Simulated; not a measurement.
ScGe2P4:
```
CELL_PARAMETERS angstrom
      3.65075     0.00000     0.00000
     -1.82537     3.16164     0.00000
      0.00000     0.00000    46.00000
ATOMIC_POSITIONS crystal
  P  0.33333 0.66667 0.39478
  Ge 0.66667 0.33333 0.41721
  P  0.66667 0.33333 0.46677
  Sc 0.00000 0.00000 0.50000
  P  0.33333 0.66667 0.53323
  Ge 0.33333 0.66667 0.58279
  P  0.66667 0.33333 0.60522
```
The layer is periodic in x and y and isolated along z.

Relaxed with r²SCAN+D4. Special points in fractions of this cell's reciprocal vectors: Γ (0.000, 0.000, 0.000); M (0.500, 0.000, 0.000); K (0.333, 0.333, 0.000).

**Question.** List the band energies nearest the Fermi level at these points for r²SCAN+D4 in a plane-wave PAW code.

**Answer.** In eV from the Fermi level; about four levels below and three above (degenerate sets whole), none deeper than 8.9 eV; points with the same levels are listed once.

```json
[
 {"k": "Γ", "below": "-0.93 -0.93 -0.85 -0.53 -0.53", "above": "1.39 1.39 1.60"},
 {"k": "M", "below": "-2.70 -1.64 -0.90 -0.78", "above": "0.09 0.99 1.83"},
 {"k": "K", "below": "-2.52 -1.44 -1.19 -1.19", "above": "2.55 2.55 3.26"}
]
```

Space group P-3m1 (MA2Z4 (octahedral core, outer Z over the far inner Z)-type). The layer was typed in or built on a layer type; whether it exists free-standing was not checked. The r²SCAN+D4 relaxation kept the symmetry of its start; whether a distortion lowers the energy is not shown. The workflow began spin-polarised and lost its moments. The cell computed holds a single Sc atom, so no antiferromagnetic order was within reach. Spin–orbit coupling is left out wherever it is not named.

Potentials: the later of the program's two PAW sets.
